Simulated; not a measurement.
A relaxed structure of Be. All values below come from PBE (plane waves to 420 eV, PAW, scalar-relativistic).

```cif
data_Be2
_chemical_formula_sum 'Be2'
_space_group_name_H-M_alt 'P 1'
_space_group_IT_number 1
_cell_length_a 2.26445
_cell_length_b 2.26445
_cell_length_c 3.56079
_cell_angle_alpha 90.000
_cell_angle_beta 90.000
_cell_angle_gamma 120.000
loop_
_space_group_symop_operation_xyz
  'x, y, z'
loop_
_atom_site_label
_atom_site_type_symbol
_atom_site_fract_x
_atom_site_fract_y
_atom_site_fract_z
_atom_site_occupancy
Be1 Be 0.66667 0.33333 0.25000 1
Be2 Be 0.33333 0.66667 0.75000 1
```

**Question.** Determine the symmetry and give the standard cell with its independent sites.

**Answer.** Space group P6₃/mmc (No. 194); a = 2.264 Å, b = 2.264 Å, c = 3.561 Å, α = 90.00°, β = 90.00°, γ = 120.00°

```
atom  site  symmetry       x       y       z
----  ----  --------  ------  ------  ------
Be      2d      -6m2  0.6667  0.3333  0.2500
```

This is the hcp (Mg type).

**Question.** Give the shortest distances between elements (the closest pairs, up to four, under 3.6 Å).

**Answer.** Be–Be 2.21 Å.

- Volume per atom = 7.91 Å³
- Band gap = no gap (metallic)
- Density of states at the Fermi level = about 0.038 states/eV/atom (0.05 eV Fermi–Dirac broadening, 23×23×13 k-mesh)

No spin polarisation in the result.

It was reached from a disturbed copy of a Fmmm (No. 69) cell, against which it lies -0.33 eV/atom.
